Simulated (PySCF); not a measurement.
A molecule has these computed properties:

```
Item                                                                                                   Result
-------------------------------------------------------------------------------------------------  ----------
orbital gap (PBE/def2-TZVPD, PySCF; gas phase, geometry B3LYP-D3(BJ)/def2-TZVP)                       3.68 eV
highest occupied level (B3LYP/def2-TZVPD, PySCF; gas phase, geometry PBE0-D3(BJ)/def2-TZVP)         -16.49 eV
highest occupied level (r2SCAN/def2-TZVPD, PySCF; gas phase, geometry B3LYP-D3(BJ)/def2-TZVP)       -15.50 eV
highest occupied level (PBE/def2-TZVPD, PySCF; gas phase, geometry B3LYP-D3(BJ)/def2-TZVP)          -15.22 eV
mean static polarisability (B3LYP/def2-TZVPD, PySCF; gas phase, geometry PBE0-D3(BJ)/def2-TZVP)    25.2 bohr³
orbital gap (r2SCAN/def2-TZVPD, PySCF; gas phase, geometry B3LYP-D3(BJ)/def2-TZVP)                    4.27 eV
orbital gap (B3LYP/def2-TZVPD, PySCF; gas phase, geometry PBE0-D3(BJ)/def2-TZVP)                      5.66 eV
mean static polarisability (r2SCAN/def2-TZVPD, PySCF; gas phase, geometry B3LYP-D3(BJ)/def2-TZVP)  25.7 bohr³
mean static polarisability (PBE/def2-TZVPD, PySCF; gas phase, geometry B3LYP-D3(BJ)/def2-TZVP)     26.3 bohr³
```

### Question
Identify it.
A) BO (SMILES [B]=O, multiplicity 2)
B) HO2Si+ (SMILES O=[Si]=[OH+])
C) H5OSi2+ (SMILES [SiH2]O[SiH3], charge +1)
D) H2Si2 (SMILES [Si]=[SiH2])

### Answer
B, HO2Si+ (SMILES O=[Si]=[OH+]). The others differ: H5OSi2+ (SMILES [SiH2]O[SiH3], charge +1) has highest occupied level -12.77 eV (PBE/def2-TZVPD, PySCF; gas phase, geometry PBE-D3(BJ)/def2-TZVP) and highest occupied level -13.09 eV (r2SCAN/def2-TZVPD, PySCF); H2Si2 (SMILES [Si]=[SiH2]) has orbital gap 0.67 eV (PBE/def2-TZVPD, PySCF; gas phase, geometry r2SCAN-D4/def2-TZVP) and highest occupied level -5.09 eV (PBE/def2-TZVPD, PySCF; gas phase, geometry r2SCAN-D4/def2-TZVP); BO (SMILES [B]=O, multiplicity 2) has mean static polarisability 17.0 bohr³ (r2SCAN/def2-TZVPD, PySCF; gas phase, geometry B3LYP-D3(BJ)/def2-TZVPD) and mean static polarisability 17.8 bohr³ (PBE/def2-TZVPD, PySCF; gas phase, geometry B3LYP-D3(BJ)/def2-TZVPD).
